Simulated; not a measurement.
InSb (wurtzite, P6_3mc) at seven volumes, PBEsol (plane waves, PAW), shape and atoms relaxed at each. One row is withheld.

```csv
V (Å³/atom),P (GPa)
31.504,5.02
32.543,3.05
33.581,?
34.620,0.00
35.658,-1.17
36.697,-2.16
37.736,-2.98
```

Task: Fit the shown pressures and predict the withheld one.

Result: P = (3/2)B₀(x^(7/2) − x^(5/2))[1 + (3/4)(B′ − 4)(x − 1)] with x = (V₀/V)^(2/3). Least squares on the six rows gives V₀ = 34.620 Å³/atom, B₀ = 42.5 GPa, B′ = 4.77. At V = 33.581, x = 1.0205 and P = 1.39 GPa. The run itself gave 1.40 GPa.

The start of the workflow was typed in or built on a structure type; neither database checked (COD, Materials Project) lists it. It is not the phase usual at ambient conditions (space group No. 216). Symmetry was held in the PBEsol relaxation; of distortions, only those at the zone centre were tested. Scalar-relativistic: spin–orbit coupling is off unless named, which matters more the heavier the elements.

Potentials: the earlier of the program's two PAW sets. The files were generated under PBE; for other functionals the program regenerates the frozen cores, and for LDA and PBEsol the local potential too.
